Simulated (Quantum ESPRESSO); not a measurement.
# Moving one atom in GaSi3Ge4

These are calculations, not measurements. They come from pw.x of Quantum ESPRESSO 7.5, a plane-wave density functional program, with PseudoDojo standard norm-conserving files (v0.5 for PBE, v0.4.1 for LDA and PBEsol). The cells are made up: elements, strain and atom displacements were drawn at random, and nothing was relaxed. There is no spin polarisation, spin-orbit coupling or dispersion term.

The cell has 8 sites of a zincblende or diamond lattice. Sites 1 to 4 hold Ga Si Ge Si; sites 5 to 8 hold Ge Ge Ge Si. Cell vectors in Å: (5.598, 0.029, -0.094); (0.029, 5.550, -0.068); (-0.094, -0.068, 5.569). Settings: PBE, cutoff 1088 eV, 6 x 6 x 6 k mesh shifted by half a step, Fermi-Dirac smearing of 0.1 eV.

Each run shifts the Ge atom on site 5 along z and leaves all else fixed. Site 1 is one of its nearest neighbours. E is the free energy of the cell above the lowest run shown.

| run | shift (Å) | Fz on site 5 (eV/Å) | Fz on site 1 (eV/Å) | P (GPa) | E (meV) |
| --- | --- | --- | --- | --- | --- |
| 1 | -0.1160 | 1.266 | -0.447 | 3.66 | 72.4 |
| 2 | -0.0895 | 0.984 | -0.371 | 3.62 | 42.6 |
| 3 | -0.0605 | 0.673 | -0.291 | 3.59 | 18.6 |
| 4 | -0.0350 | 0.398 | -0.222 | 3.57 | 4.9 |
| 5 | 0.0226 | -0.228 | -0.077 | 3.58 | 0.0 |
| 7 | 0.1055 | -1.124 | 0.108 | 3.69 | 56.0 |
| 6 | 0.0731 | ? | ? | ? | ? |

A rerun of one of these cells at 1377 eV and k mesh 8 x 8 x 8 moved values by no more than 0.008 eV in the cell's energy, 0.10 GPa in stress and 0.018 eV/Å in force.

## Worked fit

A parabola through the six runs shown gives Fz on site 5 = 0.019 - 10.80 u - 0.4 u² eV/Å, with u in Å and a scatter of 0.003 eV/Å. Minus the slope, 10.80 ± 0.07 eV/Å², is this atom's force constant along z at u = 0, with its periodic images moving too. The fitted force vanishes at u = 0.002 Å, where the energy should be lowest along this line. The error is the larger of the fit's own and the change that a cubic makes, rounded up.

## Withheld run

Question: what Fz on site 5 should run 6 give?

The fit gives -0.773 eV/Å. The calculation gave -0.775 eV/Å.

| run | shift (Å) | Fz on site 5 (eV/Å) | Fz on site 1 (eV/Å) | P (GPa) | E (meV) |
| --- | --- | --- | --- | --- | --- |
| 6 | 0.0731 | -0.775 | 0.039 | 3.63 | 25.3 |